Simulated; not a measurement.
One crystal and one scan (energy against volume) at two levels, r2SCAN (plane waves to 500 eV, PAW, scalar-relativistic) and PBE (plane waves to 420 eV, PAW, scalar-relativistic), each from its own relaxed cell and on its own mesh. The cell shown is that of r2SCAN.

LaReN₃ (space group R-3c)

```
LaReN3
1.0
    2.79049     1.61109     4.53830
   -2.79049     1.61109     4.53830
    0.00000    -3.22218     4.53830
La Re N
2 2 6
Direct
  0.75000   0.75000   0.75000
  0.25000   0.25000   0.25000
  0.00000   0.00000   0.00000
  0.50000   0.50000   0.50000
  0.25000   0.78124   0.71876
  0.75000   0.21876   0.28124
  0.71876   0.25000   0.78124
  0.28124   0.75000   0.21876
  0.78124   0.71876   0.25000
  0.21876   0.28124   0.75000
```

E(V) scan at fixed shape, V₀ the volume above. The atoms relax within the cell's symmetry.

Energies are smeared free energies. LaReN3 is run without spin polarisation. LaReN3 was relaxed with its symmetry unable to fall. Spin-orbit coupling is left out, though Re is heavy. This structure of LaReN3 comes from the Materials Project and wasn't matched to a measured cell, so whether it has been observed is unchecked. With the shape held, the modulus is that of even scaling; a crystal free to change shape is softer. Percentages come from the unrounded values. Both scans cover V/V₀ from 0.940 to 1.060.

Results of r2SCAN:

| Item | Result |
|---|---|
| Lattice constant a (Å) | 5.581 |
| Lattice constant c (Å) | 13.61 |
| Relaxed volume (Å³/atom) | 12.24 |
| Pressure at the smallest volume (GPa) | 19.1 |
| Energy cost of the largest compression (meV/atom) | 42 |
| Bulk modulus at fixed cell shape B₀ (third-order Birch-Murnaghan fit) (GPa) | 270.3 |
| Pressure for 5 % compression (fit) (GPa) | 15.5 |

Task: Estimate the PBE values.

Result: 
```json
[
 {"quantity": "Lattice constant a (Å)", "PBE": "5.605", "r2SCAN − PBE": "-0.024 (-0.4 %)"},
 {"quantity": "Lattice constant c (Å)", "PBE": "13.66", "r2SCAN − PBE": "-0.05 (-0.3 %)"},
 {"quantity": "Relaxed volume (Å³/atom)", "PBE": "12.39", "r2SCAN − PBE": "-0.15 (-1.2 %)"},
 {"quantity": "Pressure at the smallest volume (GPa)", "PBE": "17.8", "r2SCAN − PBE": "+1.3 (+7 %)"},
 {"quantity": "Energy cost of the largest compression (meV/atom)", "PBE": "39", "r2SCAN − PBE": "+3 (+6 %)"},
 {"quantity": "Bulk modulus at fixed cell shape B₀ (third-order Birch-Murnaghan fit) (GPa)", "PBE": "251.6", "r2SCAN − PBE": "+18.7 (+7.4 %)"},
 {"quantity": "Pressure for 5 % compression (fit) (GPa)", "PBE": "14.5", "r2SCAN − PBE": "+1.0 (+7 %)"}
]
```

r2SCAN gives the higher value for: pressure at the smallest volume; energy cost of the largest compression; bulk modulus at fixed cell shape B₀; pressure for 5 % compression. r2SCAN gives the lower value for: lattice constant a; lattice constant c; relaxed volume. Neither level is exact: the differences show how much the result hangs on the functional.

(A scan under strain: stresses follow from slopes of the energy per volume, elastic moduli from its curvatures.)
